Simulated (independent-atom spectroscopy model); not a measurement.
**Electron backscattering and penetration of PrNi₅Sn**

Material: PrNi₅Sn, density 8.833 g/cm³ (from a DFT-relaxed cell). Monte Carlo simulation with 6000 electron tracks, free-atom Dirac elastic cross sections and the Joy-Luo stopping power; no straggling, secondaries or channelling.

Input settings:

```yaml
task: "sem"
elements: ["Pr", "Ni", "Sn"]
counts: [1, 5, 1]
density: 8.833   # g/cm^3
beam_energy: [10, 20, 25]   # keV
tilt: 45   # deg
```

Beam tilt 45° from the normal.

```csv
beam (keV),backscatter coefficient,mean exit energy / beam energy,depth holding 99 % of tracks (nm),median deposition depth (nm),radius holding 90 % of exits (nm)
10,0.45,0.74,320,86,180
20,0.46,0.76,990,270,580
25,0.47,0.77,1400,390,800
```

Run: 1.7 s of CPU time on 1 thread of Intel(R) Xeon(R) Processor @ 2.60GHz (shared host), peak memory 0.87 GiB.
